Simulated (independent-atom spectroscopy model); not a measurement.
Model calculation of the specular X-ray reflectivity by Parratt recursion with Névot-Croce roughness and Henke factors; no beam divergence or background; θ is the grazing angle of incidence, not 2θ. Photon energy 10000 eV (λ = 1.2398 Å).

Task: A film of BN lies on SiC (density 3.21 g/cm³, roughness 0.49 nm). What thickness, density and surface roughness give this curve?

(θ (°), log₁₀ R): (0.100, 0.00), (0.150, -0.01), (0.200, -0.03), (0.250, -1.42), (0.300, -2.37), (0.350, -3.49), (0.400, -3.70), (0.450, -3.29), (0.500, -3.15), (0.550, -3.14), (0.600, -3.19), (0.650, -3.30), (0.700, -3.45), (0.750, -3.63), (0.800, -3.87), (0.850, -4.17), (0.900, -4.55), (0.950, -5.08), (1.000, -5.86), (1.050, -5.80), (1.100, -5.34), (1.150, -5.12), (1.200, -5.02), (1.250, -5.01), (1.300, -5.05), (1.350, -5.15), (1.400, -5.29), (1.450, -5.49), (1.500, -5.75), (1.550, -6.10), (1.600, -6.60), (1.650, -7.54), (1.700, -8.03), (1.750, -7.07), (1.800, -6.75), (1.850, -6.62), (1.900, -6.58), (1.950, -6.61), (2.000, -6.69), (2.050, -6.83), (2.100, -7.01), (2.150, -7.25), (2.200, -7.56), (2.250, -7.98), (2.300, -8.56)

Result: The curve was made with thickness 5.32 nm, density 2.05 g/cm³ and roughness 0.58 nm. In a fit the fringe spacing fixes the thickness, the fringe contrast the density (the film is lighter than the substrate, whose critical angle can dominate), and the decay at high angle the roughness. Three successive clear minima on this grid, from 0.4° to 1.7°, give λ/(2Δsin θ) ≈ 5.5 nm without a refraction correction.
